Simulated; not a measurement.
MoSe₂:
```cif
data_Mo3Se6
_chemical_formula_sum 'Mo3 Se6'
_space_group_name_H-M_alt 'R3m :H'
_space_group_IT_number 160
_space_group_name_Hall 'R 3 -2"'
_cell_length_a 3.28263
_cell_length_b 3.28263
_cell_length_c 18.99094
_cell_angle_alpha 90.000
_cell_angle_beta 90.000
_cell_angle_gamma 120.000
loop_
_atom_site_label
_atom_site_type_symbol
_atom_site_symmetry_multiplicity
_atom_site_Wyckoff_symbol
_atom_site_fract_x
_atom_site_fract_y
_atom_site_fract_z
_atom_site_occupancy
Mo1 Mo 3 a 0.00000 0.00000 0.33318 1
Se1 Se 3 a 0.00000 0.00000 0.57859 1
Se2 Se 3 a 0.00000 0.00000 0.75456 1
```
(The calculation used a cell of 3 atoms; values per cell refer to that cell.)

Relaxed at zero pressure with plane-wave PAW PBE+D3(BJ).

Task: The volume is lowered by 6 % and shape and atoms relax at that volume. What pressure results, and how do the axes share the change?

Result: 3.9 GPa; a -1.1 %, b -1.1 %, c -3.8 %; the energy rises by 13 meV/atom.

Task: The gap sampled on the k-mesh is 0.75 eV before. And after?

Result: 0.53 eV.

Task: Give the new structure.

Result: 
Space group R3m, hexagonal axes (No. 160); a = b = 3.2451 Å, c = 18.2664 Å, α = β = 90.00°, γ = 120.00°

| atom | site | symmetry | x | y | z |
|---|---|---|---|---|---|
| Mo | 3a | 3m | 0.0000 | 0.0000 | 0.3331 |
| Se | 3a | 3m | 0.0000 | 0.0000 | 0.5750 |
| Se | 3a | 3m | 0.0000 | 0.0000 | 0.7581 |

The phase is kept; no other phase was compared at this pressure.

The workflow started from a Materials Project entry (that database holds measured and hypothetical structures alike); the Crystallography Open Database copy checked does not list it. It is not the phase usual at ambient conditions (space group No. 194). Symmetry was held in the PBE+D3(BJ) relaxation; of distortions, only those at the zone centre were tested. No spin polarisation was allowed. Scalar-relativistic: spin–orbit coupling is off unless named, which matters more the heavier the elements.

Potentials: the later of the program's two PAW sets.
